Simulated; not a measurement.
MoN:
```xyz
2
Lattice="0.0000 2.1675 2.1675 2.1675 0.0000 2.1675 2.1675 2.1675 0.0000" Properties=species:S:1:pos:R:3 pbc="T T T"
N      0.0000     0.0000     0.0000
Mo     2.1675     2.1675     2.1675
```

Relaxed with PBE. Special points in fractions of this cell's reciprocal vectors: Γ (0.000, 0.000, 0.000); X (0.500, 0.000, 0.500); U (0.625, 0.250, 0.625); K (0.375, 0.375, 0.750); L (0.500, 0.500, 0.500); W (0.500, 0.250, 0.750).

List the band energies nearest the Fermi level at these points for plane-wave PAW PBE.

In eV from the Fermi level; about four levels below and three above (degenerate sets whole), none deeper than 8.9 eV; … stands for higher levels left out; points with the same levels are listed once.

| k | below | above |
|---|---|---|
| Γ | -3.33 -3.33 -3.33 -2.77 -2.77 -2.77 | … |
| X | -6.25 -5.52 -4.18 -4.18 | 0.35 1.45 1.45 |
| U | -7.20 -6.47 -5.97 -2.37 | 0.79 1.23 2.99 |
| L | -7.40 -7.40 | 0.35 0.35 1.22 |
| W | -6.48 -6.48 -0.67 -0.67 | 1.46 2.34 … |

Space group Fm-3m (rock salt). A made-up cell: these elements were put on the sites of a structure type; the Crystallography Open Database copy checked does not list it. COD files the formula under space group No. 186, so this cell is another polymorph or a model. Its standing as an ambient phase is unchecked. The PBE relaxation kept the symmetry of its start; whether a distortion lowers the energy is not shown. The run is not spin-polarised. With an odd number of electrons in the cell and no spin polarisation, the count alone makes it a metal. Spin–orbit coupling is left out wherever it is not named.

Potentials: the later of the program's two PAW sets.
